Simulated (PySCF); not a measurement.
## F3Sn+ (SMILES [F][Sn+]([F])[F]): values from several kinds of calculation

**Molecular properties.** Highest occupied level: -23.91 eV (HF/def2-TZVPD, PySCF) [1]. Highest occupied level: -16.77 eV (PBE/def2-TZVPD, PySCF) [1]. Mean static polarisability: 24.2 bohr³ (HF/def2-TZVPD, PySCF) [1]. Mean static polarisability: 31.3 bohr³ (PBE/def2-TZVPD, PySCF) [1]. Orbital gap: 15.95 eV (HF/def2-TZVPD, PySCF) [1]. Orbital gap: 4.01 eV (PBE/def2-TZVPD, PySCF) [1].

[1] gas phase, geometry B3LYP-D3(BJ)/def2-SVP.

Read each number with its level of theory.
